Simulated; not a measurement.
V₃Si: from a starting cell to a relaxed one

The start is a generated cell, V3Si built in the A15 structure type. A full variable-cell relaxation at zero pressure is run with PBEsol (plane waves to 420 eV, PAW, scalar-relativistic). The first steps use a coarse 5×5×5 k-mesh.

Starting cell:
```yaml
crystal:
  lattice:
    - [4.68755, 0.00000, 0.00000]
    - [0.00000, 4.68755, 0.00000]
    - [0.00000, 0.00000, 4.68755]
  atoms:
    - { symbol: V, position: [0.25000, 0.00000, 0.50000] }
    - { symbol: V, position: [0.75000, 0.00000, 0.50000] }
    - { symbol: V, position: [0.00000, 0.50000, 0.25000] }
    - { symbol: V, position: [0.00000, 0.50000, 0.75000] }
    - { symbol: V, position: [0.50000, 0.25000, 0.00000] }
    - { symbol: V, position: [0.50000, 0.75000, 0.00000] }
    - { symbol: Si, position: [0.00000, 0.00000, 0.00000] }
    - { symbol: Si, position: [0.50000, 0.50000, 0.50000] }
```
Spin-polarised start, with parallel moments on V.

```yaml
initial_pressure: "-5 GPa (negative: the cell is under tension)"
energy_released: under 0.01 eV/atom
volume_change: -2.4 %, from 12.87 to 12.56 Å³/atom
Shortest distances (start → end): "The closest pairs of elements (up to four, under 3.6 Å), start → end: V–V 2.34 → 2.32 Å; Si–V 2.62 → 2.60 Å"
band_gap_at_the_end: no gap (metallic)
moments_at_the_end: zero (the starting moments vanished)
optimiser_moves: 2
```

Final values are on a 10×10×10 k-mesh of the relaxed cell. No spin polarisation in the result: the starting moments vanished.

The run could not lose the symmetry of its start; a randomly shaken copy of 8 atoms returns to this structure.

All atoms sit on sites fixed by symmetry, so only the cell could relax.
